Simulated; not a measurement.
**Question.** Monolayer TiAs₄Ge₂ (MA2Z4 (octahedral core, outer Z over the far inner Z)-type, P-3m1 in the vacuum cell, 7 atoms) is relaxed with plane-wave PAW PBE. What in-plane lattice and thickness result?

**Answer.** a = 3.792 Å; 9.95 Å between the outermost nuclei.

Electronic character: metallic. Work function: 4.66 eV. Gap with spin–orbit coupling: none.

The layer was typed in or built on a layer type; whether it exists free-standing was not checked. The cell was relaxed with PBE under the symmetry of its start; its stability against distortions is not shown here. The run is not spin-polarised. Spin–orbit coupling is left out wherever it is not named.

Potentials: the later of the program's two PAW sets.
